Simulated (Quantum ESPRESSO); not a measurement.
# Electric field gradients in H4NF (changed cell)

```
FH4N
1.0
    4.40767     0.00000     0.00000
   -2.20383     3.81715     0.00000
    0.00000     0.00000     7.13632
H N F
8 2 2
Direct
  0.53787   0.07575   0.92307
  0.46213   0.53788   0.42307
  0.92425   0.46213   0.92307
  0.46213   0.92425   0.42307
  0.53787   0.46213   0.92307
  0.07575   0.53788   0.42307
  0.33333   0.66667   0.22863
  0.66667   0.33333   0.72863
  0.33333   0.66667   0.37471
  0.66667   0.33333   0.87471
  0.33333   0.66667   0.99203
  0.66667   0.33333   0.49203
```
The cell was made here from a computed Materials Project entry: F11 and its equivalents moved by 0.04 Å along (0.00, 0.00, -1.00), space group kept. The parent is H4NF in P6₃mc; whether this form has been observed was not checked. Stability against distortions was not tested.

Convention: |Vzz| is the largest principal value, η_Q = (Vxx − Vyy)/Vzz, |C_Q| = |eQVzz/h|. Cores are frozen. Against all-electron runs on small test molecules, this scheme's |Vzz| missed by −3 to +1 % on H, under 1 % on N, −6 to +4 % (−29 % in KF) on F. Static lattice: thermal averaging is not included.

Quadrupole moments taken as inputs (sizes, barn, from the tables of PySCF and pymatgen): ²H 0.00286, ¹⁴N 0.0204.

Q: What do the calculations give at each independent site (field gradients by PBE PAW (JTH datasets; density from pw.x of a modified build of Quantum ESPRESSO, gradients reconstructed from it by a script), 30 Ha, k-mesh 6×6×3 through Γ)?

A: 
```json
[
 {"site": "H1 (atoms 1, 2, 3, 4, 5, 6)", "site symmetry": "m", "Vzz (a.u.)": "0.247", "η_Q": "0.00", "∣C_Q∣ (MHz)": "0.17 (²H)"},
 {"site": "H2 (atoms 7, 8)", "site symmetry": "3m", "Vzz (a.u.)": "0.251", "η_Q": "0.00", "∣C_Q∣ (MHz)": "0.17 (²H)"},
 {"site": "N (atoms 9, 10)", "site symmetry": "3m", "Vzz (a.u.)": "0.029", "η_Q": "0.00", "∣C_Q∣ (MHz)": "0.14 (¹⁴N)"},
 {"site": "F (atoms 11, 12)", "site symmetry": "3m", "Vzz (a.u.)": "-0.035", "η_Q": "0.00", "∣C_Q∣ (MHz)": "–"}
]
```
